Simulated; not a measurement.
Below is a relaxed structure of LaPd. The cell was found from a structure generator's guess, not taken from experiment.

Level of theory: DFT PBE, scalar-relativistic, plane waves, PAW. Cutoff 420 eV, Γ-centred mesh, Gaussian smearing, no spin polarisation.

```xyz
2
Lattice="0.0000 3.0263 3.0263 3.0263 0.0000 3.0263 3.0263 3.0263 0.0000" Properties=species:S:1:pos:R:3 pbc="T T T"
La    3.0263    3.0263    3.0263
Pd    0.0000    0.0000    0.0000
```

Energies over the elements count from the elements' standard structures at the same level, with no fitted energy shifts.

Question: What space group does it have?

Answer: Fm-3m (No. 225), the rock salt type. Conventional cell: a = 6.053 Å. La has 6 Pd at 3.03 Å and 12 La at 4.28 Å; around Pd lie 6 La at 3.03 Å.

Question: How far does it lie from the elements in energy?

Answer: −0.74 eV/atom. Whether it is stable depends on the other phases of the system, which aren't compared here.

Question: Is it a metal?

Answer: Yes, bands cross the Fermi level on the 18×18×18 mesh.

The last run used an 18×18×18 mesh for its 2-atom cell and Gaussian smearing of 0.10 eV. Symmetry constrained the relaxation, so the result can be a saddle point.

Wall times with 2 atoms in the input, where recorded: PBE single point, 1.8 s; PBE cell relaxation, 5.1 min. They ran on one thread of Arm Neoverse V2. Launch command: `dft run input.yaml --threads 1 --pin off --max-ram 2048MiB --backend cpu --events-out ev --progress --plain --runs-dir out`. Each time covers all that its run computed. The hosts were shared, and the program was a development build.
